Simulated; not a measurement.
Computed properties of YNbN3

YNbN3:
```
CELL_PARAMETERS angstrom
      4.01089     0.00000     0.00000
      0.00000     4.01089     0.00000
      0.00000     0.00000     4.01089
ATOMIC_POSITIONS crystal
  Y  0.00000 0.00000 0.00000
  Nb 0.50000 0.50000 0.50000
  N  0.50000 0.50000 0.00000
  N  0.50000 0.00000 0.50000
  N  0.00000 0.50000 0.50000
```

Space group Pm-3m (No. 221), cubic perovskite; conventional cell a = b = c = 4.0109 Å, α = β = γ = 90.00°.

Method: PBEsol in a plane-wave PAW code. Structure relaxed to zero pressure with the same functional. Other levels are named where they apply.

**Cell and energy**

```yaml
volume_per_atom: 12.90 Å³
density: 5.76 g/cm³
Formation energy from the elements (no fitted shifts): -0.82 eV/atom
```

**Electronic structure**

```yaml
electronic_character: metallic (no gap)
Density of states at the Fermi level: 0.53 states/eV per atom (mean over ±0.08 eV)
Gap with spin–orbit coupling: none (metallic)
```

**Magnetism**

```yaml
magnetic_order: non-magnetic (starting moments vanished)
```

**Mechanics**

```yaml
Bulk modulus (Birch–Murnaghan fit): 207 GPa
Pressure derivative B′: 4.1
Elastic constants (relaxed ions, GPa): C11 = 431, C12 = 99.0, C44 = 55.2
mechanical_stability: stable (all eigenvalues of C positive)
hill_bulk_and_shear_moduli: 210 and 87.5 GPa
Young's modulus: 230 GPa
Poisson's ratio: 0.32
debye_temperature_from_the_elastic_constants: 554 K
```

**Phonons**

```yaml
highest_zone_centre_frequency: 693 cm^-1
zone_centre_stability: unstable, softest mode 305i cm⁻¹
```

The start of the workflow was typed in or built on a structure type; neither database checked (COD, Materials Project) lists it. Whether it is the stable phase at ambient conditions was not checked. The cell was relaxed with PBEsol under the symmetry of its start. The workflow began spin-polarised and lost its moments. As this level gives no gap, shear constants depend on the k-mesh and smearing (Fermi–Dirac, 0.1 eV here). As this level gives no gap, phonon frequencies hold no LO–TO term and depend on the k-mesh and smearing (Fermi–Dirac, 0.1 eV here). The references are the lowest solids computed at this level, not always the standard phases (solids in place of the gases). Scalar-relativistic: spin–orbit coupling is off unless named, which matters more the heavier the elements.

Potentials: the earlier of the program's two PAW sets. The files were generated under PBE; for other functionals the program regenerates the frozen cores, and for LDA and PBEsol the local potential too.
